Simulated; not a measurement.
Polymorphs of Be, each relaxed with DFT-PBEsol with PAW potentials:

A: hcp (Mg type) (P6_3/mmc)
a = 2.2548 Å, b = 2.2548 Å, c = 3.5580 Å, α = 90.00°, β = 90.00°, γ = 120.00°

| atom | site | symmetry | x | y | z |
|---|---|---|---|---|---|
| Be | 2d | -6m2 | 0.6667 | 0.3333 | 0.2500 |

B: diamond (Fd-3m)
a = b = c = 4.8755 Å, α = β = γ = 90.00°

```
atom  site  symmetry       x       y       z
----  ----  --------  ------  ------  ------
Be      8b      -43m  0.5000  0.5000  0.5000
```

**Question.** Rank these by energy per atom at 0 K (lowest first), as PBEsol gives it.

**Answer.** A (+0 meV/atom), B (+1690 meV/atom)

Typed or built starts, not in the databases checked: B. Not the usual ambient phase: B. Unstable at this level: B. All cells were relaxed under the symmetry of their starts (and spin orders); stability against distortions was not tested throughout.

Energies hold the estimated change up to a 700 eV cutoff; steps of a few meV lie near the error of the meshes.

Potentials: the earlier of the program's two PAW sets. The files were generated under PBE; for other functionals the program regenerates the frozen cores, and for LDA and PBEsol the local potential too.
